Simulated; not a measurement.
Each is relaxed and computed with DFT-PBE with PAW potentials. Which is the only metal?
A) Mg2Si, P-3m1 (Si on 1a, Mg on 2d)
B) HfSiO4, I4_1/amd (Hf on 4a, Si on 4b, O on 16h)
C) MgO, P4_2/mnm (Mg on 4g, O on 4f)
D) SiGe, Pmma (Si on 2e, Si on 2f, Ge on 2e, Ge on 2f)

A, Mg2Si, P-3m1 (Si on 1a, Mg on 2d). Mg2Si: metal; SiGe: gap 0.37 eV (indirect); MgO: gap 3.38 eV; HfSiO4: gap 5.31 eV (indirect). Constructed cells (a structure type filled with these elements, in neither database checked): Mg2Si, P-3m1 (Si on 1a, Mg on 2d). Typed or built starts, not in the databases checked: SiGe, Pmma (Si on 2e, Si on 2f, Ge on 2e, Ge on 2f); MgO, P4_2/mnm (Mg on 4g, O on 4f). Not the usual ambient phase: SiGe, Pmma (an ordered stacking of Si and Ge layers, where the usual alloy is disordered); Mg2Si, P-3m1 (Si on 1a, Mg on 2d); MgO, P4_2/mnm (Mg on 4g, O on 4f). All cells were relaxed under the symmetry of their starts (and spin orders); stability against distortions was not tested throughout. Rows with no word on spin ran without spin polarisation. Scalar-relativistic: spin–orbit coupling is off unless named, which matters more the heavier the elements.

Potentials: the later of the program's two PAW sets.
